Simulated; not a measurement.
A starting guess for Ge$_{2}$Pd:

```
CELL_PARAMETERS angstrom
     -3.18897     3.18897     2.56596
      3.18897    -3.18897     2.56596
      3.18897     3.18897    -2.56596
ATOMIC_POSITIONS crystal
  Ge 0.65800 0.15800 0.81600
  Ge 0.84200 0.65800 0.50000
  Ge 0.15800 0.34200 0.50000
  Ge 0.34200 0.84200 0.18400
  Pd 0.25000 0.25000 0.00000
  Pd 0.75000 0.75000 0.00000
```

### Question
What pressure and largest force component does plane-wave PAW PBE find here?

### Answer
2.4 GPa and 0.34 eV/Å.

### Question
Cell and atoms are relaxed under the start's symmetry. What changes?

### Answer
The volume shrinks by 0.3 % and the energy changes by -73 meV/atom; space group I4/mcm. Structure at the end of this first relaxation, on a coarse k-mesh:
```
CELL_PARAMETERS angstrom
     -3.05784     3.05784     2.78113
      3.05784    -3.05784     2.78113
      3.05784     3.05784    -2.78113
ATOMIC_POSITIONS crystal
  Ge 0.65098 0.15098 0.80195
  Ge 0.84902 0.65098 0.50000
  Ge 0.15098 0.34902 0.50000
  Ge 0.34902 0.84902 0.19805
  Pd 0.25000 0.25000 0.00000
  Pd 0.75000 0.75000 0.00000
```

The cell is a constructed one: a structure type filled with these elements; neither database checked (COD, Materials Project) lists it. Whether it is the stable phase at ambient conditions was not checked. The PBE relaxation kept the symmetry of its start; its stability against distortions is not shown here. The run is not spin-polarised.

Potentials: the later of the program's two PAW sets.
